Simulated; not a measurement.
Clean, relaxed (100) surface of ScAl, space group Pm-3m (No. 221) (top face towards +c; atoms held fixed, by place in the list: 1, 2, 3):

```
CELL_PARAMETERS angstrom
3.37910 0.00000 0.00000
0.00000 3.37910 0.00000
0.00000 0.00000 25.44775
ATOMIC_POSITIONS crystal
Sc 0.50000 0.50000 0.33402
Al 0.00000 0.00000 0.40041
Sc 0.50000 0.50000 0.46680
Al 0.00000 0.00000 0.53355
Sc 0.50000 0.50000 0.60072
Al 0.00000 0.00000 0.66154
```

Method: DFT PBE, scalar-relativistic, plane waves, PAW. Cutoff 420 eV; k points 9×9×1 on the computed 6-atom cell (Γ-centred); Gaussian smearing, width 0.10 eV; no spin polarisation. A dipole correction removes the field between periodic images along c.

E_ads counts from the clean slab and the free adsorbate (spin-polarised where it has unpaired electrons); negative means bound. With the adsorbate the cell is lengthened along c to keep the vacuum.

Task: Cu (atom) is put at the hollow (over Sc) at (0.50, 0.50) site, one adsorbate per 11.4 Å². What structure does it relax to?

Result: E_ads = -3.40 eV. Contacts: Cu–Al 2.52 Å, Cu–Sc 2.71 Å.

```
CELL_PARAMETERS angstrom
3.37910 0.00000 0.00000
0.00000 3.37910 0.00000
0.00000 0.00000 27.44775
ATOMIC_POSITIONS crystal
Sc 0.50000 0.50000 0.30968
Al 0.00000 0.00000 0.37123
Sc 0.50000 0.50000 0.43279
Al 0.00000 0.00000 0.49397
Sc 0.50000 0.50000 0.55689
Al 0.00000 0.00000 0.62681
Cu 0.50000 0.50000 0.65577
```

Each end is the local minimum or symmetric point that its start leads to.

The adsorbed runs have no spin polarisation, so weakly bound open-shell ends lie too high.

Wall time of the runs, where recorded: PBE cell relaxation (2 atoms), 4.8 s on 2 threads; PBE single point, 37 s on one thread; PBE relaxation (4 runs, 6 to 7 atoms), 21 s to 3.1 min each on one thread. They ran on various AMD EPYC, Arm Neoverse and Intel Xeon processors (where recorded). Each time covers all that its run computed. Some hosts were shared with other jobs. The program was a development build.
